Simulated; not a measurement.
Relaxed candidate structures of TiO2:

A. I4₁/amd, origin choice 1 (No. 141), tI12, anatase type; a = 3.7780 Å, b = 3.7780 Å, c = 9.5889 Å, α = 90.00°, β = 90.00°, γ = 90.00°; O 8e (0.000, 0.000, 0.207); Ti 4a (0.000, 0.000, 0.000); non-magnetic

B. P6₃/mmc (No. 194), hP6, AFLOW prototype AB2_hP6_194_c_f (C7, as in MoS2); a = b = 2.866 Å, c = 9.920 Å, α = β = 90.00°, γ = 120.00°; Ti 2d (0.667, 0.333, 0.250); O 4f (0.333, 0.667, 0.138); non-magnetic

C. R3m, hexagonal axes (No. 160), hR3; a = b = 3.307 Å, c = 14.726 Å, α = β = 90.00°, γ = 120.00°; O 3a (0.000, 0.000, 0.867); O 3a (0.000, 0.000, 0.062); Ti 3a (0.000, 0.000, 0.171); non-magnetic

D. Imma (No. 74), oI12; a = 3.781 Å, b = 5.999 Å, c = 8.861 Å, α = β = γ = 90.00°; Ti 4e (0.000, 0.750, 0.113); O 4a (0.000, 0.000, 0.000); O 4e (0.000, 0.250, 0.665); non-magnetic

E. Pnma (No. 62), oP12, AFLOW prototype A2B_oP12_62_2c_c (C23, as in PbCl2); a = 5.184 Å, b = 3.158 Å, c = 6.253 Å, α = 90.00°, β = 90.00°, γ = 90.00°; Ti 4c (0.246, 0.250, 0.897); O 4c (0.136, 0.250, 0.584); O 4c (0.013, 0.250, 0.152); non-magnetic

F. P2 (No. 3), mP12, AFLOW prototype A2B_mP12_3_bc3e_2e (as in SiO2); a = 4.8675 Å, b = 4.7246 Å, c = 8.2710 Å, α = γ = 90.00°, β = 98.05°; Ti 2e (0.164, 0.992, 0.693); Ti 2e (0.401, 0.581, 0.188); O 1b (0.000, 0.141, 0.500); O 1c (0.500, 0.714, 0.000); O 2e (0.066, 0.751, 0.207); O 2e (0.615, 0.726, 0.364); O 2e (0.560, 0.226, 0.203); non-magnetic

**Question.** Order them by energy per atom (lowest first) at the level r2SCAN (plane waves to 500 eV, PAW, scalar-relativistic).

**Answer.** A (reference, the lowest of the structures calculated here), D (+0.068 eV/atom), E (+0.264 eV/atom), F (+0.342 eV/atom), C (+0.592 eV/atom), B (+0.665 eV/atom)

**Question.** Give each candidate's band gap.

**Answer.** No candidate is metallic. A: 2.53 eV (no spin-orbit coupling); B: 1.07 eV (no spin-orbit coupling); C: 2.69 eV (no spin-orbit coupling); D: 3.19 eV (no spin-orbit coupling); E: 2.25 eV (no spin-orbit coupling); F: 3.52 eV (no spin-orbit coupling).

Probably no minimum, since a slightly shaken restart fell lower: P6₃/mmc, hP6, AFLOW prototype AB2_hP6_194_c_f (C7, as in MoS2), non-magnetic (by 0.50 eV/atom, to Pmn2₁). 3 runs with a doubtful electronic state, a coarser numerical grid, an end not at rest or a source that can't be used are left out. 5 generated cells of layers, chains or molecules, poorly bound without dispersion, are left out. Each run could gain symmetry but not lose that of its start, so entries can be saddle points. From databases, or of a type measured for this composition: I4₁/amd, tI12, anatase type, non-magnetic, and E, the cotunnite (PbCl2) type, known for TiO2 as a high-pressure phase; the others are generated cells (placed on structure types, drawn at random or, for D, relaxed from a strongly shaken anatase cell) that were not matched to a known phase here. Each structure is listed in the lowest spin state found for it. Energies are at zero temperature and pressure, without zero-point motion. No spin polarisation in the result. No dispersion correction is included, so spacings between layers, chains or molecules are soft and tend to come out too large. Gaps of cells over 8 atoms come from the SCF mesh and high-symmetry points alone.
